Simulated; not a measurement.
hypothetical SiS2 (2H-MoS2 type, space group P6_3/mmc)

```
CELL_PARAMETERS angstrom
      3.17910     0.00000     0.00000
     -1.58955     2.75318     0.00000
      0.00000     0.00000    11.31533
ATOMIC_POSITIONS crystal
  Si 0.33333 0.66667 0.25000
  Si 0.66667 0.33333 0.75000
  S  0.33333 0.66667 0.62154
  S  0.66667 0.33333 0.12154
  S  0.66667 0.33333 0.37846
  S  0.33333 0.66667 0.87846
```

The slice is a (0001) plane (indices of the conventional cell) through the point (0.333, 0.667, 0.250) (fractional), spanned by u = [110] and v = [1 -1 0] in vectors of this cell: u (3.18 Å) and v (5.51 Å, at 90° to u). It covers one period; positions are fractions (u, v).

These are PBEsol-D3(BJ) (plane waves to 420 eV, PAW, scalar-relativistic) values and carry that method's errors. k mesh 17×17×4. These are valence fields of a PAW run, semicore shells included where kept as valence: close to a nucleus they are smooth pseudo fields. SiS2 was placed on the 2H-MoS2 prototype; in this space group it isn't among the measured cells at hand, so it is a hypothetical phase, unless it forms under other conditions; the measured ambient cells at hand have space group No. 72. SiS2 was relaxed with its symmetry unable to fall.

**Question.** Predict the map of the electrostatic potential energy of an electron, from the cell's mean on the slice.

**Answer.** 
| v \ u | 0.00 | 0.11 | 0.22 | 0.33 | 0.44 | 0.56 | 0.67 | 0.78 | 0.89 |
|---|---|---|---|---|---|---|---|---|---|
| 0.94 | x | x | x | 0.7 | 5.2 | 5.2 | 0.7 | x | x |
| 0.84 | x | x | 0.6 | 4.5 | 5.5 | 5.5 | 4.5 | 0.6 | x |
| 0.75 | 4.6 | 5.0 | 5.6 | 5.3 | 4.7 | 4.7 | 5.3 | 5.6 | 5.0 |
| 0.66 | 6.4 | 5.6 | 2.8 | <-2.0 | x | x | <-2.0 | 2.8 | 5.6 |
| 0.56 | 5.8 | 3.6 | x | x | x | x | x | x | 3.6 |
| 0.47 | 5.6 | 3.3 | x | x | x | x | x | x | 3.3 |
| 0.38 | 5.5 | 4.8 | 0.8 | x | x | x | x | 0.8 | 4.8 |
| 0.28 | 5.3 | 5.5 | 5.4 | 4.1 | 2.4 | 2.4 | 4.1 | 5.4 | 5.5 |
| 0.19 | -1.5 | 0.0 | 3.2 | 5.4 | 6.3 | 6.3 | 5.4 | 3.2 | 0.0 |
| 0.09 | x | x | x | 1.7 | 5.6 | 5.6 | 1.7 | x | x |
| 0.00 | x | x | x | -1.0 | 5.0 | 5.0 | -1.0 | x | x |

Values: electrostatic potential energy of an electron, from the cell's mean, in eV. Points within 1 Å of a nucleus are blanked (x), as the pseudised field means little there. Values under -2 eV are set to -2. The zero, the cell's mean, hangs on the PAW cores.
